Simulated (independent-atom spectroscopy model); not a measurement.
## X-ray fluorescence of Cs₂MnHgF₆

Material: Cs₂MnHgF₆, density 5.717 g/cm³ (from a DFT-relaxed cell). Simulated primary fluorescence of a thick homogeneous sample (Sherman equation, xraylib cascade cross sections); no secondary enhancement or detector response. Only a fixed set of main lines is modelled (Kα, Kβ; from Sc Lℓ, Lη, Lα, Lβ1-4,6,15, Lγ1-3; from Gd Mα and Mβ, which are rough), and Siegbahn partners within 80 eV are merged at their weighted mean. Lines under 1 keV or 0.3 % are left out.

Conditions: 40 keV photons, incidence 90°, take-off 30° from the surface.

| energy (keV) | assignment | relative intensity | depth (μm) |
| --- | --- | --- | --- |
| 4.285 | Cs Lα1,2 | 0.44 | 1.8 |
| 9.989 | Hg Lα1 | 1.6 | 6.4 |
| 11.824 | Hg Lβ1 | 1.5 | 9.7 |
| 11.923 | Hg Lβ2,15 | 0.53 | 9.9 |
| 13.830 | Hg Lγ1 | 0.32 | 10 |
| 30.625 | Cs Kα2 | 53.1 | 43 |
| 30.973 | Cs Kα1 | 100.0 | 44 |
| 34.964 | Cs Kβ1,3 | 35.4 | 53 |
| 35.819 | Cs Kβ2 | 7.7 | 55 |

The depth is the 1/e sampling depth of each line in this geometry.

No peak is listed for Mn, F: its lines are not excited, lie outside the range or fall under the cut.
